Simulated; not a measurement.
In plane-wave PAW PBE, SiO₂ in the tetragonal phase (P4_12_12; Si on 4a, O on 8b) relaxes to a = 5.084 Å, c = 7.100 Å. Si has 4 nearest neighbours from 1.62 Å (tetrahedral); O has 2 nearest neighbours from 1.62 Å (bent). Against the elements it lies at -2.77 eV/atom, with no fitted shifts.

It is gapped at this level: 5.51 eV (direct). The valence maximum lies at Γ and the conduction minimum at Γ. Electrons at the band edge weigh 0.54 mₑ (isotropic). The hole mass is 1.6, 1.9, 1.9 mₑ (principal values).

An equation-of-state fit gives a bulk modulus of 15.8 GPa.

The cell was relaxed with PBE under the symmetry of its start. The references are the lowest solids computed at this level, not always the standard phases (solids in place of the gases).

Potentials: the later of the program's two PAW sets.
